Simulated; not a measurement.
hypothetical WGe (rock salt)

```yaml
crystal:
  lattice:
    - [0.00000, 2.56082, 2.56082]
    - [2.56082, 0.00000, 2.56082]
    - [2.56082, 2.56082, 0.00000]
  atoms:
    - { symbol: Ge, position: [0.00000, 0.00000, 0.00000] }
    - { symbol: W, position: [0.50000, 0.50000, 0.50000] }
```

Level of theory: r2SCAN (plane waves to 500 eV, PAW, scalar-relativistic). Harmonic phonons by density-functional perturbation theory on a 16×16×16 k mesh, in cm⁻¹ and rounded to 5; i marks imaginary ones, q is in fractions of the reciprocal vectors of the cell shown, and the three acoustic modes at Γ are left out. Spin-orbit coupling is left out, though W is heavy. WGe is run without spin polarisation. WGe was placed on the rocksalt prototype; in this space group it isn't among the measured cells at hand, so it is a hypothetical phase, unless it forms under other conditions. WGe was relaxed with its symmetry unable to fall.

Problem. Is the structure dynamically stable at Γ, L = (0.5, 0.0, 0.0), X = (0.5, 0.5, 0.0)?

Solution. Unstable at this level: the lowest mode is 130i cm⁻¹ at X = (0.5, 0.5, 0.0).

Problem. Predict the phonon wavenumbers at Γ, L = (0.5, 0.0, 0.0), X = (0.5, 0.5, 0.0).

Solution. 
| q | wavenumbers (cm⁻¹) |
|---|---|
| Γ | 225 (×3) |
| L = (0.5, 0.0, 0.0) | 35, 70 (×2), 220 (×2), 245 |
| X = (0.5, 0.5, 0.0) | 130i, 45i (×2), 245 (×2), 250 |
